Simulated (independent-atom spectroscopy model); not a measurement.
Electron backscattering and penetration of Li₇Br₃O₂

Material: Li₇Br₃O₂, density 3.024 g/cm³ (from a cell in the Crystallography Open Database). Simulated by single-scattering Monte Carlo in a thick homogeneous target (6000 tracks per energy, so values carry statistical noise): Dirac partial-wave elastic cross sections of free atoms and continuous slowing down by the Joy-Luo formula, without straggling or secondary electrons. Tracks are followed down to 3 % of the beam energy or 100 eV, whichever is larger.

Input settings:

```yaml
task: "sem"
elements: ["Li", "Br", "O"]
counts: [7, 3, 2]
density: 3.024   # g/cm^3
beam_energy: [2, 7, 25]   # keV
tilt: 60   # deg
```

Beam tilt 60° from the normal.

| beam (keV) | backscatter coefficient | mean exit energy / beam energy | depth holding 99 % of tracks (nm) | median deposition depth (nm) | radius holding 90 % of exits (nm) |
| --- | --- | --- | --- | --- | --- |
| 2 | 0.41 | 0.70 | 69 | 16 | 46 |
| 7 | 0.46 | 0.74 | 480 | 120 | 310 |
| 25 | 0.48 | 0.77 | 3900 | 1100 | 2500 |

Run: 0.84 s of CPU time on 1 thread of Intel(R) Xeon(R) Processor @ 2.60GHz (shared host), peak memory 0.87 GiB.
